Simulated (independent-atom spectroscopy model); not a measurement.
Calculated for a thin film: kinematic factor at the mean atomic weight, Rutherford cross section in the laboratory frame with L'Ecuyer screening, area = atoms × cross section. Energy loss, isotope splitting and nuclear resonances are left out, resolution is ideal, and atoms about as light as the ion give no peak. Conditions: 2 MeV ⁴He ions, scattering angle 170°.

Question: Which composition gives this spectrum?

```tsv
energy (keV)	relative intensity
1105	1.7
1215	18.0
1527	7.5
1784	100.0
```

In this model the signal per atom, relative to the largest, is 0.0503 for the peak at 1105, 0.0772 for the peak at 1215, 0.224 for the peak at 1527, 1.00 for the peak at 1784.

A. La₂AlCo₂S₅
B. La₃AlCoS₇
C. La₂Al₃CoS₉
D. La₂Al₂CoS₈

Answer: B. Assignments: 1105 Al, 1215 S, 1527 Co, 1784 La. Intensity over signal per atom gives Al 1.7/0.0503 ≈ 33, S 18.0/0.0772 ≈ 230, Co 7.5/0.224 ≈ 33, La 100.0/1.00 ≈ 100, in the ratio 1 : 7 : 1 : 3.
